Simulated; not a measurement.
NbN:
```
CELL_PARAMETERS angstrom
      2.96128     0.00000     0.00000
     -1.48064     2.56454     0.00000
      0.00000     0.00000     2.88241
ATOMIC_POSITIONS crystal
  Nb 0.66667 0.33333 0.50000
  N  0.33333 0.66667 0.00000
```

Relaxed with PBE. Special points in fractions of this cell's reciprocal vectors: Γ (0.000, 0.000, 0.000); M (0.500, 0.000, 0.000); K (0.333, 0.333, 0.000); A (0.000, 0.000, 0.500); L (0.500, 0.000, 0.500); H (0.333, 0.333, 0.500).

Question: List the band energies nearest the Fermi level at these points for PBE with spin–orbit coupling in a plane-wave PAW code.

Answer: In eV from the Fermi level; about four levels below and three above (degenerate sets whole), none deeper than 8.9 eV; points with the same levels are listed once.

| k | below | above |
|---|---|---|
| Γ | -3.74 -3.74 -2.31 -2.31 | 3.14 3.14 3.20 3.20 |
| M | -3.14 -3.14 -2.68 -2.68 | 2.43 2.43 3.44 3.44 |
| K | -5.07 -4.92 -4.63 -4.61 | 0.03 0.14 0.83 |
| A | -0.30 -0.30 -0.15 -0.15 | 2.30 2.30 2.95 2.95 |
| L | -5.49 -5.49 -5.22 -5.22 | 0.16 0.16 3.87 3.87 |
| H | -3.17 -3.17 -0.22 -0.21 | 3.64 3.74 4.24 |

Space group P-6m2. The workflow started from a Materials Project entry (that database holds measured and hypothetical structures alike); the Crystallography Open Database files this formula in space group No. 187, but the cells were not matched. It is not the phase usual at ambient conditions (space group No. 225). Symmetry was held in the PBE relaxation; of distortions, only those at the zone centre were tested. The run is not spin-polarised.

Potentials: the later of the program's two PAW sets.
